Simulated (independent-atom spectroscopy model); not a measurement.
# X-ray reflectivity of GaP / GaAs / LiNbO₃ / Ta / GaN

Calculated: specular X-ray reflectivity by Parratt recursion with Névot-Croce roughness and Henke factors; no beam divergence or background; θ is the grazing angle of incidence, not 2θ. Photon energy 10000 eV; layers from the top.

```tsv
layer	density (g/cm³)	thickness (nm)	roughness of its top (nm)
GaP	4.01	28.2	0.56
GaAs	5.19	24.5	0.47
LiNbO₃	4.08	34.9	0.49
Ta	16.18	21.1	0.91
GaN	6.15	substrate	0.6
```

```
θ (°)  log₁₀ R
 0.06     0.00
 0.07    -0.01
 0.08    -0.01
 0.09    -0.01
  0.1    -0.01
 0.11    -0.01
 0.12    -0.01
 0.13    -0.01
 0.14    -0.01
 0.15    -0.02
 0.16    -0.02
 0.17    -0.02
 0.18    -0.02
 0.19    -0.03
  0.2    -0.04
 0.21    -0.06
 0.22    -0.11
 0.23    -0.68
 0.24    -0.48
 0.25    -0.27
 0.26    -0.96
 0.27    -0.51
 0.28    -0.72
 0.29    -0.46
  0.3    -0.75
 0.31    -0.42
 0.32    -0.66
 0.33    -0.67
 0.34    -0.42
 0.35    -0.66
 0.36    -0.71
 0.37    -0.58
 0.38    -0.85
 0.39    -0.89
  0.4    -0.84
 0.41    -1.26
 0.42    -1.31
 0.43    -1.03
 0.44    -1.18
 0.45    -1.73
 0.46    -1.40
 0.47    -1.34
 0.48    -1.82
 0.49    -1.85
  0.5    -1.69
 0.51    -2.02
 0.52    -2.75
 0.53    -2.03
 0.54    -1.72
 0.55    -1.97
 0.56    -2.57
 0.57    -1.90
 0.58    -1.85
 0.59    -2.34
  0.6    -2.33
 0.61    -2.18
 0.62    -2.62
 0.63    -4.23
 0.64    -2.95
 0.65    -2.51
```

The reflectivity stays below one half from 0.26° on. Away from its ends the grid shows 14 minima deeper than 0.02 in log₁₀ R, and log₁₀ R is -2.5 at 0.65°. Above the critical angle this step would barely resolve the fastest fringes.
